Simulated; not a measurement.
Settings compared: NaSnH$_{3}$

Input:

```yaml
crystal:
  lattice:
    - [3.574748, 0.0, 0.0]
    - [0.0, 3.574748, 0.0]
    - [0.0, 0.0, 3.574748]
  atoms:
    - { symbol: Na, position: [0.5, 0.5, 0.5] }
    - { symbol: Sn, position: [0.0, 0.0, 0.0] }
    - { symbol: H, position: [0.0, 0.0, 0.5] }
    - { symbol: H, position: [0.5, 0.0, 0.0] }
    - { symbol: H, position: [0.0, 0.5, 0.0] }
  symmetry: { tolerance: 0.0003 }
kpoints:
  mp_grid: { grid: [5, 5, 5], shift: [0, 0, 0] }
magnetization:
  spin_polarized: false
scf:
  occupations: { method: fermi_dirac, width: 0.0151 }
hamiltonian:
  pseudopotentials: { kind: paw }
  xc: r2scan
basis:
  ecutwfc: 500
output:
  forces: true
  stress: true
  eigenvalues: true
  write_density: true
  write_potential: true
  elf: true
  volumetric_format: npy
relax:
  max_steps: 40
  cell: {}
```

Run with:

```bash
dft run input.yaml --threads 1 --pin off --max-ram 2560MiB --backend cpu --events-out ev --progress --plain --runs-dir out
```

Origin of the cell: a known structure type with other elements, at an estimated volume, so it need not be a known compound.

Output of this run (shortened):

```
SCF iter   1: F=—  HF=-7571.227397 eV  Δρ=6.94e-3  dr2=9.36e-3  dr2_τ=2.38e-2
SCF iter   2: F=—  HF=-7571.228285 eV  Δρ=1.93e-3  dr2=1.24e-3  dr2_τ=1.78e-4  defer=5
SCF iter   3: F=—  HF=-7571.228674 eV  Δρ=9.56e-4  dr2=1.86e-4  dr2_τ=1.70e-5  defer=5
SCF iter   4: F=—  HF=-7571.228844 eV  Δρ=2.18e-4  dr2=1.35e-5  dr2_τ=3.48e-7  defer=5
SCF iter   5: F=—  HF=-7571.228847 eV  Δρ=7.53e-5  dr2=1.67e-6  dr2_τ=3.86e-8  defer=5
SCF iter   6: F=-7571.228847 eV  HF=-7571.228847 eV  Δρ=3.72e-6  dr2=2.94e-9  dr2_τ=3.29e-10
relax step   1: F+E_penalty+E_count = -7571.228847 eV  Δ(F+E_penalty+E_count) = +0.000e0 eV  max|allowed force component| = 0.0 eV/Å  Δτ_max = 0.0000 Å  P = +40.787 GPa  Ω = 45.681 Å³  (6 SCF […]
relax step   2: F+E_penalty+E_count = -7572.567700 eV  Δ(F+E_penalty+E_count) = -1.339e0 eV  max|allowed force component| = 0.0 eV/Å  Δτ_max = 0.0000 Å  P = +22.069 GPa  Ω = 52.693 Å³  energy […]
relax step   3: F+E_penalty+E_count = -7573.351710 eV  Δ(F+E_penalty+E_count) = -7.840e-1 eV  max|allowed force component| = 0.0 eV/Å  Δτ_max = 0.0000 Å  P = +11.298 GPa  Ω = 60.388 Å³  energ […]
relax step   4: F+E_penalty+E_count = -7573.742700 eV  Δ(F+E_penalty+E_count) = -3.910e-1 eV  max|allowed force component| = 0.0 eV/Å  Δτ_max = 0.0000 Å  P = +3.858 GPa  Ω = 69.023 Å³  energy […]
relax step   5: F+E_penalty+E_count = -7573.813730 eV  Δ(F+E_penalty+E_count) = -7.103e-2 eV  max|allowed force component| = 0.0 eV/Å  Δτ_max = 0.0000 Å  P = +0.494 GPa  Ω = 74.539 Å³  energy […]
relax step   6: F+E_penalty+E_count = -7573.815078 eV  Δ(F+E_penalty+E_count) = -1.348e-3 eV  max|allowed force component| = 0.0 eV/Å  Δτ_max = 0.0000 Å  P = +0.021 GPa  Ω = 75.473 Å³  energy […]
relax step   7: F+E_penalty+E_count = -7573.842907 eV  Δ(F+E_penalty+E_count) = -2.783e-2 eV  max|allowed force component| = 0.0 eV/Å  Δτ_max = 0.0000 Å  P = +0.295 GPa  Ω = 75.473 Å³  stress off target by 2.95e-1 GPa […]
relax step   8: F+E_penalty+E_count = -7573.843414 eV  Δ(F+E_penalty+E_count) = -5.072e-4 eV  max|allowed force component| = 0.0 eV/Å  Δτ_max = 0.0000 Å  P = +0.020 GPa  Ω = 76.065 Å³  energy […]
relax step   9: F+E_penalty+E_count = -7573.843480 eV  Δ(F+E_penalty+E_count) = -6.652e-5 eV  max|allowed force component| = 0.0 eV/Å  Δτ_max = 0.0000 Å  P = +0.020 GPa  Ω = 76.065 Å³  stress off target by 2.03e-2 GPa […]
SCF 9 converged in 5 iterations: F = -7573.843480 eV  dr2 = 2.00e-11
basis re-selected at this cell: Δ(F+E_penalty+E_count) = -6.652e-5 eV, ΔP = +0.000 GPa vs the last step (what re-selecting the basis moved, of the pressure what is left beyond the Pulay corre […]
SCF converged after 5 iterations
Free energy (F): -7573.843480 eV
Harris-Foulkes:  -7573.843480 eV  (|F-HF|=4.64e-11)
Internal energy: -7573.842170 eV  (E = F + TS)
E sigma→0 (E₀):  -7573.842825 eV
Entropy (-TS):   -0.001310 eV (-0.262 meV/atom)
Fermi energy:    5.637606 eV
--- Per-component energies (eV) ---
  E_band       = -402.486751
  E_kinetic    = 346.038562
  E_local      = -2516.091760  (includes V_loc(G=0)·N_el)
  E_nonlocal   = 86.757796
  E_hartree    = 1140.617212
  E_xc         = -438.229375
  E_vxc        = -197.499701  (∫ρ·V_xc dr)
  E_paw        = -4427.194852  (= ΣΔE_a)
  E_vpaw       = -416.661749  (= ΣTr[D̂ρ^β])
  E_aug_tail   = -0.001148  (compensation charges beyond the density's cutoff)
  E_vtau       = 13.736909  (kinetic-family band-sum trace: ∫τ·v_τ [+ j·A + Jᵃ·Aᵃ] dr)
  E_ewald      = -1766.447658
  E_core_change = 0.709053  (= ΣΔE_core)
  E_smearing   = -0.001310  (= −TS)
  Σ components = -7573.843480   (vs F -7573.843480, Δ=0.00e0)
--- Forces (eV/Å), atoms counted from 1 ---
  atom   1  Na     0.000000     0.000000    -0.000000
  atom   2  Sn     0.000000     0.000000    -0.000000
  atom   3  H     -0.000000     0.000000    -0.000000
  atom   4  H      0.000000    -0.000000     0.000000
  atom   5  H      0.000000     0.000000     0.000000
  max |Σ_I F_I| component: 0.0 eV/Å
--- Stress (GPa, compression-positive) ---
        0.020256       0.000000       0.000000
        0.000000       0.020256      -0.000000
        0.000000      -0.000000       0.020256
  P = ⅓ Tr σ = 0.0203 GPa (0.203 kbar)
--- Relaxed structure (7 steps of the walk, 7 accepted, 2 SCFs on fresh bases) ---
  F+E_penalty+E_count = -7573.843480 eV   max|allowed force component| = 0.0 eV/Å   (the final SCF, on the basis selected at the relaxed cell)
  cell:  # Å, volume = 76.0655 Å³
    - [4.237040, 0.0, 0.0]
    - [0.0, 4.237040, 0.0]
    - [0.0, 0.0, 4.237040]
  atoms:
    - { symbol: Na, position: [0.5, 0.5, 0.5] }
    - { symbol: Sn, position: [0.0, 0.0, 0.0] }
    - { symbol: H, position: [0.0, 0.0, 0.5] }
    - { symbol: H, position: [0.5, 0.0, 0.0] }
    - { symbol: H, position: [0.0, 0.5, 0.0] }
```

The same input was run again with these changes:

1. `accuracy` default → high; `kpoints.mp_grid.shift` [0, 0, 0] → [0.5, 0.5, 0.5]
2. `basis.ecutwfc` 500 → "29.4 Ry"
3. `kpoints.mp_grid.grid` [5, 5, 5] → [2, 2, 2]; `magnetization` { spin_polarized: false } → { spin_polarized: true } (starts: random); `basis.ecutwfc` 500 → "18.4 Ry"; typed moments: Na1 -4, Sn2 -2, H3 -1, H4 -4, H5 1
4. `accuracy` default → high; `hamiltonian.dispersion` default → d3bjatm

```
 run                       end  SCF iterations  volume (Å³/atom)  max force component (eV/Å)  moment (μB)  ΔE(σ→0) (meV/atom)
base                 converged              52             15.21                       0.000            –                   0
   1                 converged              53             14.90                       0.000            –              -75.51
   2                 converged              63             15.23                       0.000            –                2.20
   3  relaxation steps ran out             391                 –                           –            –                   –
   4                 converged              52             14.98                       0.000            –                   –
```

Energies are compared only where functional, datasets, charge and starting cell are the same.


Caveats of the base run: the k mesh is coarse if the cell is a metal; the relaxation held the start's symmetry, so the end may be a saddle point.

Run 2: the cutoff lies below the datasets' advice.

The base run took 19 s on 1 thread of Arm Neoverse V2, with other jobs on the host, peak memory 0.46 GiB, from the program's own first density.
